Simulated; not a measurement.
**How far is this Zr₂B₃ from the hull?**

The calculation used an electronic-structure code, DFT PBE, scalar-relativistic, plane waves, PAW. Settings: cutoff 420 eV, Γ-centred meshes spaced at most about 0.3 Å⁻¹, and about 0.25 Å⁻¹ or finer for metals (2π included), Gaussian smearing. No spin polarisation.

Energies over the elements count from the elements' standard structures at the same level, with no fitted energy shifts.

These are static total energies at zero pressure.

The competitors are the elements and 3 reference phases of this chemical system (from databases or known types: ZrB, ZrB12, ZrB2), relaxed at the same level; other known phases may be missing.

The candidate was reached from: Fe3Ge2 type (P-6m2).

```cif
data_structure
_symmetry_space_group_name_H-M 'P 1'
_symmetry_Int_Tables_number 1
_cell_length_a 3.9022
_cell_length_b 3.9022
_cell_length_c 4.9784
_cell_angle_alpha 90.000
_cell_angle_beta 90.000
_cell_angle_gamma 120.000
_cell_volume 65.65
loop_
_atom_site_label
_atom_site_type_symbol
_atom_site_fract_x
_atom_site_fract_y
_atom_site_fract_z
_atom_site_occupancy
Zr1 Zr 0.66667 0.33333 0.50000 1
Zr2 Zr 0.33333 0.66667 0.00000 1
B1 B 0.00000 0.00000 0.67499 1
B2 B 0.00000 0.00000 0.32501 1
B3 B 0.66667 0.33333 0.00000 1
```

Q: Where does it stand against these competitors?

A: Not stable. Its formation energy is 0.024 eV/atom. The lowest competing mixture at this composition is this:

```csv
phase,space group,source,share of atoms,ΔE_f (eV/atom)
Zr,-,element,0.1000,-0.0009
ZrB2,P6/mmm (No. 191),COD,0.9000,-1.020
```

The lowest database cell of Zr (-0.0009) lies slightly below the reference, hence the non-zero entry.

The mixture lies at -0.918 eV/atom, and the candidate lies 0.94 eV/atom above it. The candidate matches no cell in the subsets of the Crystallography Open Database and the Materials Project at hand. The margin is far too high for a likely synthesis. Shaken at random and relaxed again on a coarse mesh it fell by about 0.86 eV/atom, so it probably isn't a firm minimum. It holds B–B pairs (shortest 1.74 Å).
